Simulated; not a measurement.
# Cohesion in the molecular crystal C6H4F2

The calculation used DFT PBE+D3(BJ), scalar-relativistic, plane waves, PAW.

Plane waves to 420 eV, a k mesh through Γ of 4×4×4 on the computed 24-atom cell and Gaussian smearing (0.02 eV); no spin polarisation.

The relaxed primitive cell holds 2 C6H4F2 (symmetry kept; residual pressure 0.00 GPa). Each molecule is also computed alone in a box with 9 Å or more between images, first as cut from the crystal, then relaxed.

```cif
data_structure
_symmetry_space_group_name_H-M 'P2_1/c'
_symmetry_Int_Tables_number 14
_cell_length_a 5.8717
_cell_length_b 6.3244
_cell_length_c 7.0312
_cell_angle_alpha 90.000
_cell_angle_beta 101.007
_cell_angle_gamma 90.000
_cell_volume 256.30
loop_
_atom_site_label
_atom_site_type_symbol
_atom_site_symmetry_multiplicity
_atom_site_Wyckoff_symbol
_atom_site_fract_x
_atom_site_fract_y
_atom_site_fract_z
_atom_site_occupancy
H1 H 4 e 0.60434 0.14585 0.14674 1
H2 H 4 e 0.90207 0.43602 0.18118 1
C1 C 4 e 0.33813 0.34326 0.98267 1
C2 C 4 e 0.56081 0.30118 0.08381 1
C3 C 4 e 0.72655 0.46169 0.10141 1
F1 F 4 e 0.17674 0.18584 0.96341 1
```

The lattice energy is -0.546 eV (-52.7 kJ/mol) a molecule against the relaxed free molecules, without zero-point or thermal terms. Free molecules keep the site symmetry that they have in the crystal, and one conformer stands for all of a formula. The molecules are strained by 0.004 eV each in the crystal, which takes 128.1 Å³ a molecule. The gap on the mesh is 3.95 eV in the crystal and 4.29 eV between the free molecule's highest filled and lowest empty level.

Cost: 3 runs of about 11 core-minutes in all, on Arm Neoverse V1 (shared hosts).